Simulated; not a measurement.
Polymorphs of Bi₂Te₂S, each relaxed with plane-wave PAW LDA:

A: I4/mmm
a = b = 4.3380 Å, c = 17.8863 Å, α = β = γ = 90.00°

```csv
atom,site,symmetry,x,y,z
Bi,4e,4mm,0.0000,0.0000,0.1396
Te,4e,4mm,0.0000,0.0000,0.3257
S,2a,4/mmm,0.0000,0.0000,0.0000
```

B: R3m
a = b = 4.2305 Å, c = 28.5976 Å, α = β = 90.00°, γ = 120.00°

```tsv
atom	site	symmetry	x	y	z
Bi	3a	3m	0.0000	0.0000	0.4033
Bi	3a	3m	0.0000	0.0000	0.5918
Te	3a	3m	0.0000	0.0000	0.9950
Te	3a	3m	0.0000	0.0000	0.7979
S	3a	3m	0.0000	0.0000	0.2120
```

**Question.** Order them by energy per atom at 0 K (lowest first) at the level LDA.

**Answer.** B (+0 meV/atom), A (+216 meV/atom)

**Question.** Give each one's gap.

**Answer.** A at most 0.13 eV; B 0.46 eV.

Standing as an ambient phase not checked: A. B is a hypothetical ordering of tetradymite: its layers run S–Bi–Te–Bi–Te, where the mineral's run Te–Bi–S–Bi–Te. Weakly bound layers, chains or molecules computed without a dispersion correction, so cells and soft constants are ill determined: B. Unstable at this level: A. All cells were relaxed under the symmetry of their starts (and spin orders); stability against distortions was not tested throughout. Spin–orbit coupling is left out wherever it is not named.

Energies hold the estimated change up to a 700 eV cutoff; steps of a few meV lie near the error of the meshes.

Potentials: the later of the program's two PAW sets.
